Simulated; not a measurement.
# KTbS₂: computed property card

KTbS₂:
```
CELL_PARAMETERS angstrom
      2.03110     1.17266     7.31023
     -2.03110     1.17266     7.31023
      0.00000    -2.34531     7.31023
ATOMIC_POSITIONS crystal
  K  0.00000 0.00000 0.00000
  Tb 0.50000 0.50000 0.50000
  S  0.23434 0.23434 0.23434
  S  0.76566 0.76566 0.76566
```
Starting moments (μB, in the order of the atoms K Tb S S): 0.0 5.9 0.0 0.0.

Space group R-3m (No. 166); conventional cell a = b = 4.062 Å, c = 21.931 Å, α = β = 90.00°, γ = 120.00°.

Method: r²SCAN in a plane-wave PAW code. The cell and atoms are relaxed at this level. Other levels are named where they apply.

### Cell and energy

```yaml
volume_per_atom: 26.12 Å³
density: 4.17 g/cm³
```

### Electronic structure

```yaml
band_gap: 1.29 eV (smallest direct gap 1.30 eV)
valence_band_maximum: off the standard path, at k = (-0.042, 0.292, -0.375)
conduction_band_minimum: at L (3 equivalent valleys)
Weight of the conduction-edge state by species (Voronoi cells): Tb 98 %
Weight of the valence-edge state by species (Voronoi cells): Tb 100 %
```

### Magnetism

```yaml
magnetic_order: ferromagnetic
net_moment: 1.50 μB per atom
```

The measured cell (COD 2020011, doi:10.1107/S2053229615011833; 295 K, pressure taken as ambient) has 25.94 Å³ per atom; the computed volume differs by 0.7 %, which includes thermal expansion and zero-point motion.

The workflow started from an entry of the Crystallography Open Database (COD, 295 K). Whether it is the stable phase at ambient conditions was not checked. The r²SCAN relaxation kept the symmetry of its start; whether a distortion lowers the energy is not shown. Magnetic state: ferromagnetic, the only order run, not a proven ground state. The cell computed holds one magnetic atom, so no antiferromagnetic order was within reach. Caveat: open 4f shells can settle in a state that is not the lowest. Other orbital occupations within this spin state were not tried. No Hubbard U is applied. Scalar-relativistic: spin–orbit coupling is off unless named, which matters more the heavier the elements.

Potentials: the later of the program's two PAW sets.
